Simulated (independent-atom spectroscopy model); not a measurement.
# Angle-resolved photoemission from 1.2 nm Ag on Si

Simulated: angle-resolved photoelectron peak ratio of a uniform film on a substrate, with effective attenuation lengths from TPP-2M inelastic mean free paths (nominal band gaps) corrected for elastic scattering by the single-scattering albedo, Dirac-Hartree-Slater cross sections, magic-angle geometry in the dipole approximation. Angles are from the surface normal. Film Ag (9.62 g/cm³) on Si (2.33 g/cm³), photon energy 1486.7 eV, peaks Ag 3d5/2 (film) and Si 2s (substrate).

Attenuation lengths: 1.31 nm for the film peak in the film, 1.52 nm for the substrate peak in the film and 2.75 nm in the substrate.

The ratio is R = R∞·[1 − exp(−d/(L_f cos θ))]/exp(−d/(L_s cos θ)), with L_f and L_s the first two lengths and R∞ = 5.639 the ratio of the bulk signals, which holds the third.

```csv
emission angle (°),film/substrate ratio
0,7.43
10,7.59
20,8.11
30,9.13
40,11.0
45,12.5
50,14.6
55,17.7
```
